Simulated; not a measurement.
Data:

MgF₂:
```yaml
crystal:
  lattice:
    - [4.64037, 0.00000, 0.00000]
    - [0.00000, 4.64037, 0.00000]
    - [0.00000, 0.00000, 3.05489]
  atoms:
    - { symbol: Mg, position: [0.00000, 0.00000, 0.00000] }
    - { symbol: Mg, position: [0.50000, 0.50000, 0.50000] }
    - { symbol: F, position: [0.30343, 0.30343, 0.00000] }
    - { symbol: F, position: [0.19657, 0.80343, 0.50000] }
    - { symbol: F, position: [0.69657, 0.69657, 0.00000] }
    - { symbol: F, position: [0.80343, 0.19657, 0.50000] }
```

This is the HSE06-relaxed structure.

Task: All from the unnamed program at the HSE06 level (PAW), unless another level is named. Estimate the band gap.

Result: 9.40 eV (direct).

Task: What about the valence-band maximum?

Result: at Γ.

Space group P4_2/mnm (rutile). The HSE06 relaxation kept the symmetry of its start. The hybrid was solved on a coarse mesh, the path and, where they were found, the r²SCAN edge points; its band edges are the extreme levels among these.

Potentials: the later of the program's two PAW sets.
